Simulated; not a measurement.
Input file for the program:

Input:
```yaml
crystal:
  lattice:
    - [0.0, 2.0340153633, 2.0340153633]
    - [2.0340153633, 0.0, 2.0340153633]
    - [2.0340153633, 2.0340153633, 0.0]
  atoms:
    - { symbol: Li, position: [0.0, 0.0, 0.0] }
    - { symbol: F, position: [0.5, 0.5, 0.5] }
kpoints:
  mp_grid: { grid: [12, 12, 12] }
basis: { xc_grid: 2 }
hamiltonian:
  xc: pbe
  pseudopotentials: { paw: { folder: ./paw }, kind: paw }
scf:
  occupations: { method: gaussian, width: 0.01 }
relax:
  f_tol: 0.01
  max_steps: 60
  cell: { stress_tol: 0.03 }
output: { eigenvalues: true }
```

Output (shortened):

```
Pseudopotential: Li, paw, valence charge 3
Pseudopotential: F, paw, valence charge 7
Functional definition: PBE
Crystal: 2 atoms, lattice volume = 16.830 Å³
Basis set: ecut = 420 eV, 331 PW (Γ), exchange–correlation on 40×40×40 points (8 copies of the dense FFT grid, shifted against one another)
Bands: 9, of which v1, the nominal top of the filled ones, is band 5 counted from 1 (4 counted from 0)
Symmetry: 48 space group operations
Space group: Fm-3m (ITA 225), of the structure as read, at distance tolerance 2.6e-5 Å
k-points: 72 of 1728
SCF iter   1: F=—  HF=-1016.033638 eV  |F-HF|=—  |Δ(HF+E_count)|=         —  Δρ=5.86e-2  dr2=3.06e-1  ethr=3.10e-3  ⟨swp⟩=5.4  Hψ=3994  notcnv=0
preconditioner: auto → none
SCF iter   2: F=—  HF=-1016.141594 eV  |F-HF|=—  |Δ(HF+E_count)|=   1.08e-1  Δρ=3.10e-2  dr2=8.03e-2  ethr=3.06e-3  ⟨swp⟩=2.0  Hψ=1512  notcnv=0
SCF iter   3: F=—  HF=-1016.180196 eV  |F-HF|=—  |Δ(HF+E_count)|=   3.86e-2  Δρ=1.72e-2  dr2=2.50e-2  ethr=8.03e-4  ⟨swp⟩=2.0  Hψ=1216  notcnv=0
SCF iter   4: F=—  HF=-1016.176132 eV  |F-HF|=—  |Δ(HF+E_count)|=   4.06e-3  Δρ=1.21e-3  dr2=1.62e-4  ethr=2.50e-4  ⟨swp⟩=2.4  Hψ=1143  notcnv=0
SCF iter   5: F=—  HF=-1016.176305 eV  |F-HF|=—  |Δ(HF+E_count)|=   1.73e-4  Δρ=1.06e-4  dr2=7.66e-7  ethr=1.62e-6  ⟨swp⟩=2.6  Hψ=1252  notcnv=0
SCF iter   6: F=—  HF=-1016.176252 eV  |F-HF|=—  |Δ(HF+E_count)|=   5.29e-5  Δρ=1.52e-5  dr2=1.77e-8  ethr=1.00e-9  ⟨swp⟩=5.0  Hψ=3201  notcnv=0
SCF iter   7: F=-1016.176252 eV  HF=-1016.176252 eV  |F-HF|=8.93e-10  |Δ(HF+E_count)|=   2.37e-8  Δρ=2.50e-6  dr2=3.42e-10  ethr=1.77e-10  ⟨swp⟩=1.1  Hψ=2017  notcnv=0
SCF 1 converged in 7 iterations: F = -1016.176252 eV  dr2 = 3.42e-10
relax step   1: F+E_penalty+E_count = -1016.17625184 eV  Δ(F+E_penalty+E_count) = +0.000e0 eV  max|allowed force component| = 0.0 eV/Å  Δτ_max = 0.0000 Å  P = -0.038 GPa  Ω = 16.830 Å³  (7 SCF iters, dr2 threshold 1.00e-7 eV, accepted)
Crystal: 2 atoms, lattice volume = 16.827 Å³
iter 1 solved again at ethr=1.08e-10 eV; its pass at ethr=3.10e-3 eV (dr2=1.08e-8 eV) is discarded
SCF iter   1: F=—  HF=-1016.176312 eV  |F-HF|=—  |Δ(HF+E_count)|=         —  Δρ=1.36e-5  dr2=1.04e-8  ethr=1.08e-10  ⟨swp⟩=2.0  Hψ=5017  notcnv=0
preconditioner: auto → none
SCF iter   2: F=-1016.176259 eV  HF=-1016.176259 eV  |F-HF|=5.09e-10  |Δ(HF+E_count)|=   5.26e-5  Δρ=4.26e-6  dr2=1.49e-9  ethr=3.61e-11  ⟨swp⟩=2.2  Hψ=2316  notcnv=0
SCF 2 converged in 2 iterations: F = -1016.176259 eV  dr2 = 1.49e-9
relax step   2: F+E_penalty+E_count = -1016.17625938 eV  Δ(F+E_penalty+E_count) = -7.545e-6 eV  max|allowed force component| = 0.0 eV/Å  Δτ_max = 0.0000 Å  P = -0.025 GPa  Ω = 16.827 Å³  energy of the carried Pulay correction = +6.958e-6 eV  (2 SCF iters, dr2 …
Crystal: 2 atoms, lattice volume = 16.827 Å³
iter 1 solved again at ethr=4.28e-6 eV; its pass at ethr=3.10e-3 eV (dr2=4.28e-4 eV) is discarded
SCF iter   1: F=—  HF=-1016.176313 eV  |F-HF|=—  |Δ(HF+E_count)|=         —  Δρ=5.03e-6  dr2=1.54e-9  ethr=4.28e-6  ⟨swp⟩=2.0  Hψ=5352  notcnv=0
preconditioner: auto → none
SCF iter   2: F=—  HF=-1016.176259 eV  |F-HF|=—  |Δ(HF+E_count)|=   5.33e-5  Δρ=3.16e-6  dr2=3.63e-10  ethr=1.54e-11  ⟨swp⟩=3.2  Hψ=1353  notcnv=0
SCF iter   3: F=—  HF=-1016.176259 eV  |F-HF|=—  |Δ(HF+E_count)|=   1.03e-9  Δρ=1.69e-6  dr2=1.00e-10  ethr=3.63e-12  ⟨swp⟩=3.0  Hψ=936  notcnv=0
SCF iter   4: F=-1016.176259 eV  HF=-1016.176259 eV  |F-HF|=3.41e-13  |Δ(HF+E_count)|=  5.13e-10  Δρ=1.78e-7  dr2=1.97e-12  ethr=1.00e-12  ⟨swp⟩=3.0  Hψ=2499  notcnv=0
SCF 3 converged in 4 iterations: F = -1016.176259 eV  dr2 = 1.97e-12
relax step   3: F+E_penalty+E_count = -1016.17625938 eV  Δ(F+E_penalty+E_count) = -6.023e-10 eV  max|allowed force component| = 0.0 eV/Å  Δτ_max = 0.0000 Å  P = -0.026 GPa  Ω = 16.827 Å³  stress off target by 2.62e-2 GPa  SCF on the basis re-selected at this …
basis re-selected at this cell: Δ(F+E_penalty+E_count) = -6.023e-10 eV, ΔP = -0.001 GPa vs the last step
the relaxation is at rest under the 48 symmetry operations that the run kept from its start: a minimum is not shown …
SCF converged after 4 iterations
Stability not checked: this state was not tested for a lower state beside it, because too few of the mixer's solves of this state at the end of the SCF gave a …
Free energy (F): -1016.176259 eV
Harris-Foulkes:  -1016.176259 eV  (|F-HF|=3.41e-13)
Internal energy: -1016.176259 eV  (E = F + TS)
E sigma→0 (E₀):  -1016.176259 eV
Fermi energy:    5.148522 eV
--- Per-component energies (eV) ---
  E_band       = -120.140634
  E_kinetic    = 215.864430
  E_local      = -662.048355  (includes V_loc(G=0)·N_el)
  E_nonlocal   = 67.633351
  E_hartree    = 230.452056
  E_xc         = -87.134124
  E_vxc        = -111.830378  (∫ρ·V_xc dr)
  E_paw        = -229.264879  (= ΣΔE_a)
  E_vpaw       = -90.664876  (= ΣTr[D̂ρ^β])
  E_aug_tail   = 0.001049  (compensation charges beyond the density's cutoff)
  E_ewald      = -551.679788
  E_smearing   =  0.000000  (= −TS)
  E_closure    =  0.000000  (closes the sum)
  Σ components = -1016.176259   (vs F -1016.176259, Δ=0.00e0)
  [band-id]    e_kinetic+e_local+e_nonlocal+2·e_hartree+e_vxc+e_vpaw+e_augmentation_tail = -120.140666   (vs E_band -120.140634, Δ=-3.20e-5)
--- Forces (eV/Å), atoms counted from 1 ---
  atom   1  Li     0.00000000     0.00000000     0.00000000
  atom   2  F      0.00000000     0.00000000     0.00000000
  max |Σ_I F_I| component: 0.0 eV/Å
--- Stress (GPa, compression-positive) ---
       -0.026162       0.000000       0.000000
        0.000000      -0.026162       0.000000
        0.000000       0.000000      -0.026162
  P = ⅓ Tr σ = -0.0262 GPa (-0.262 kbar)
--- Band table (eV; the first three rows and the last of 72) ---
  k-point 0: bands = ["-40.2313", "-19.1553", "0.7296", "0.7296", "0.7296", "9.5671", "24.3016", "24.3016", "24.3016"]
  k-point 1: bands = ["-40.2278", "-19.1297", "0.5324", "0.7144", "0.7144", "9.7754", "22.2088", "23.3555", "23.3555"]
  k-point 2: bands = ["-40.2184", "-19.0583", "0.0299", "0.6735", "0.6735", "10.2881", "20.0177", "22.1328", "22.1328"]
  k-point 71: bands = ["-40.1657", "-18.5264", "-1.2508", "-1.2508", "-0.0359", "15.5632", "15.5632", "17.8982", "19.6112"]
--- Relaxed structure (2 steps of the walk, 2 accepted, 1 SCFs on fresh bases) ---
  F+E_penalty+E_count = -1016.17625938 eV   max|allowed force component| = 0.0 eV/Å   (the final SCF, on the basis selected at the relaxed cell)
  cell:  # Å, volume = 16.8274 Å³
    - [0.0, 2.0338957726781945, 2.0338957726781945]
    - [2.0338957726781945, 0.0, 2.0338957726781945]
    - [2.0338957726781945, 2.0338957726781945, 0.0]
  atoms:
    - { symbol: Li, position: [0.0, 0.0, 0.0] }
    - { symbol: F, position: [0.5, 0.5, 0.5] }
```

Cost: roughly 2.0 core-seconds on shared cores.

The cell was relaxed with PBE under the symmetry of its start.

Potentials: the earlier of the program's two PAW sets.

The program is a plane-wave DFT code.
